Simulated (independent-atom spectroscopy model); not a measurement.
Sr₂PrCu₃Pb₂O₈: ion backscattering

Material: Sr₂PrCu₃Pb₂O₈, density 7.203 g/cm³ (from a DFT-relaxed cell). Calculated for a thin film: kinematic factor at the mean atomic weight, Rutherford cross section in the laboratory frame with L'Ecuyer screening, area = atoms × cross section. Energy loss, isotope splitting and nuclear resonances are left out, resolution is ideal, and atoms about as light as the ion give no peak.

Conditions: 0.3 MeV ¹H ions, scattering angle 165°.

```csv
energy (keV),assignment,relative intensity,kinematic factor,cross section (b/sr)
234.1,O,4.0,0.7805,0.944
281.9,Cu,19.6,0.9396,12.3
286.7,Sr,22.3,0.9558,21.1
291.7,Pr,26.5,0.9723,49.9
294.3,Pb,100.0,0.9811,94.3
```

**Question.** How do the shares of the listed intensity compare with the atomic fractions?

**Answer.** Pb: 58.0 % of the intensity, 12.5 % of the atoms; Pr: 15.3 % of the intensity, 6.2 % of the atoms; Sr: 12.9 % of the intensity, 12.5 % of the atoms; Cu: 11.4 % of the intensity, 18.8 % of the atoms; O: 2.3 % of the intensity, 50.0 % of the atoms. The Rutherford cross section grows roughly as Z².
